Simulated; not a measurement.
Is this TmH stable against decomposition?

The calculation used DFT PBE, scalar-relativistic, plane waves, PAW, and for the lanthanide a 4f-in-core norm-conserving potential. Settings: cutoff 690 eV, Γ-centred meshes spaced at most about 0.3 Å⁻¹, and about 0.25 Å⁻¹ or finer for metals (2π included), Gaussian smearing. No spin polarisation.

Energies over the elements count from the elements' standard structures at the same level (H₂ as a molecule), with no fitted energy shifts.

All energies are static (0 K, no zero-point motion). With hydrogen, zero-point motion can shift formation energies by some tens of meV/atom.

The competitors are the elements and 2 reference phases of this chemical system (from databases or known types: TmH2, TmH3), relaxed at the same level; other known phases may be missing.

The candidate was reached from: SmCd type (Pm-3m).

```
CELL_PARAMETERS angstrom
3.12097 0.00000 0.00000
0.00000 3.12097 0.00000
0.00000 0.00000 3.12097
ATOMIC_POSITIONS crystal
Tm 0.00000 0.00000 0.00000
H 0.50000 0.50000 0.50000
```

Task: Into what would it decompose?

Result: Its formation energy is 0.285 eV/atom. The lowest competing mixture at this composition is this:

| phase | space group | source | share of atoms | ΔE_f (eV/atom) |
| --- | --- | --- | --- | --- |
| Tm | - | element | 0.2500 | 0.000 |
| TmH2 | Fm-3m (No. 225) | Materials Project | 0.7500 | -0.686 |

The mixture lies at -0.515 eV/atom, and the candidate lies 0.80 eV/atom above it. The candidate matches no cell in the subsets of the Crystallography Open Database and the Materials Project at hand. The margin is far too high for a likely synthesis. It has the caesium chloride type.

The lanthanide is trivalent by construction, without f bands, f moments or other valences. The reference runs of the other elements, and any phases without the lanthanide, used 420 eV, which shifts energies against them by under 10 meV/atom. The lanthanide's reference is the lowest of its hcp, dhcp and fcc cells.
